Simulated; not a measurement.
# One compound in many structure types

Relaxing one composition in several structure types shows which are competitive, which pressure would favour, and how volume and gap change with structure.

The yardstick is PbTe, rock salt. The reference is the lowest phase computed, which need not be the stable form in nature.

Levels of theory: energy: PBE, total energy at 0 K with the change to a 700 eV cutoff added (comparable within one formula alone); volume per atom: PBE, relaxed cell; gap: PBE; bulk modulus: PBE, equation-of-state fit.

Working rules: ΔE = E − E_ref; ΔV = V − V_ref; temperature scale ΔE/k_B = 11.605 K/meV × ΔE.

| crystal | E (eV/atom) | V (Å³/atom) | gap (eV) | B₀ (GPa) | ΔE (meV/atom) | ΔV (Å³/atom) | ΔE/k_B (K) |
|---|---|---|---|---|---|---|---|
| PbTe, PtS type, P4₂/mmc | −9443.181 | 45.48 | 0.00 | – | 413.0 | 10.05 | 4800 |
| PbTe, rock salt, reference | −9443.594 | 35.43 | 0.83 | 38.5 | 0.0 | 0.00 | 0 |
| PbTe, WC type, P-6m2 | −9443.476 | 36.09 | 0.00 | 32.3 | 118.0 | 0.66 | 1400 |
| PbTe, wurtzite type, P6₃/mmc | −9443.505 | 43.89 | 1.16 | 24.4 | 89.0 | 8.46 | 1000 |

Model phases, started by placing the elements on a structure type or from a typed cell, with no claim that they are known: PbTe, PtS type, P4₂/mmc; PbTe, WC type, P-6m2; PbTe, wurtzite type, P6₃/mmc. The wurtzite type names the start only: true wurtzite is P6₃mc, and in P6₃/mmc its buckled Pb–Te layers have become flat, so that row's energy, volume and gap are not those of wurtzite. No gap (0.00) means none at this level, which can close a small real gap. Spin–orbit coupling is left out unless named; in separate runs it moves the gap by PbTe, rock salt −0.94 eV (r²SCAN); no shift is given for PbTe, wurtzite type, P6₃/mmc.

For PbTe, WC type, P-6m2, step by step:

- ΔE = 1000 × (−9443.476 − (−9443.594)) = 118.0 meV/atom
- ΔV = 36.09 − 35.43 = 0.66 Å³/atom
- ΔE/k_B: 11.605 × 118.0 = 1400 K

By ΔE (lowest first): PbTe, rock salt (0.0 ± 5.0), PbTe, wurtzite type, P6₃/mmc (89.0 ± 5.0), PbTe, WC type, P-6m2 (118.0 ± 5.0), PbTe, PtS type, P4₂/mmc (413.0 ± 5.0). The ± follows from allowances picked for this note (energy 0.004 eV/atom, 3 meV/atom on the figure itself), carried to first order and added in quadrature, each row's own inputs moving alone; ≈ joins neighbours closer than their two ± added in quadrature.

Wanted are low ΔE and low volume per atom; no other row betters these on both counts: PbTe, rock salt (0.0, 35.43). The reference is on the front.

No row is clearly denser than the reference, so pressure favours none of them.

Vibrational free energy is left out, and phases that were not computed could lie lower. Rows are a sample of the computed phases of this formula. Limits of the draw: a spread of over 30 meV/atom, none over 0.9 eV/atom above the reference, within 8 meV/atom of the lowest or within 3 meV/atom of a neighbour. As a rule kept out of such tables: 4f compounds, open-shell compounds run without a Hubbard term, cells found unstable in the tests at hand, cells close to a higher symmetry, and runs set to a pressure or over 12 % in volume from the crystal's fullest run. A dash marks a value that is not given here.
